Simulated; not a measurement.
CoSi₂ (fluorite or antifluorite type, Fm-3m) at seven volumes, DFT-LDA with PAW potentials, scaled uniformly. One row is withheld.

```json
[
 {"V (Å³/atom)": "11.126", "P (GPa)": "23.67"},
 {"V (Å³/atom)": "11.492", "P (GPa)": "?"},
 {"V (Å³/atom)": "11.859", "P (GPa)": "6.64"},
 {"V (Å³/atom)": "12.226", "P (GPa)": "0.00"},
 {"V (Å³/atom)": "12.593", "P (GPa)": "-5.63"},
 {"V (Å³/atom)": "12.960", "P (GPa)": "-10.40"},
 {"V (Å³/atom)": "13.326", "P (GPa)": "-14.42"}
]
```

Q: Fit the shown pressures and predict the withheld one.

A: P = (3/2)B₀(x^(7/2) − x^(5/2))[1 + (3/4)(B′ − 4)(x − 1)] with x = (V₀/V)^(2/3). Least squares on the six rows gives V₀ = 12.226 Å³/atom, B₀ = 203 GPa, B′ = 4.49. At V = 11.492, x = 1.0421 and P = 14.45 GPa. The run itself gave 14.46 GPa.

The cell was relaxed with LDA under the symmetry of its start; of distortions, only those at the zone centre were tested. The run is not spin-polarised.

Potentials: the earlier of the program's two PAW sets. The files were generated under PBE; for other functionals the program regenerates the frozen cores, and for LDA and PBEsol the local potential too.
